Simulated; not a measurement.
A starting guess for Al:

```
CELL_PARAMETERS angstrom
      0.00000     2.02500     2.02500
      2.02500     0.00000     2.02500
      2.02500     2.02500     0.00000
ATOMIC_POSITIONS crystal
  Al 0.00000 0.00000 0.00000
```

Problem. What pressure does plane-wave PAW PBEsol find here?

Solution. -2.3 GPa.

Problem. Cell and atoms are relaxed under the start's symmetry. What changes?

Solution. The volume shrinks by 2.8 % and the energy changes by -3 meV/atom; space group Fm-3m. Structure at the end of this first relaxation, on a 14×14×14 k-mesh:
```
CELL_PARAMETERS angstrom
      0.00000     2.00564     2.00564
      2.00564     0.00000     2.00564
      2.00564     2.00564     0.00000
ATOMIC_POSITIONS crystal
  Al 0.00000 0.00000 0.00000
```

The PBEsol relaxation kept the symmetry of its start.

Potentials: the earlier of the program's two PAW sets. The files were generated under PBE; for other functionals the program regenerates the frozen cores, and for LDA and PBEsol the local potential too.
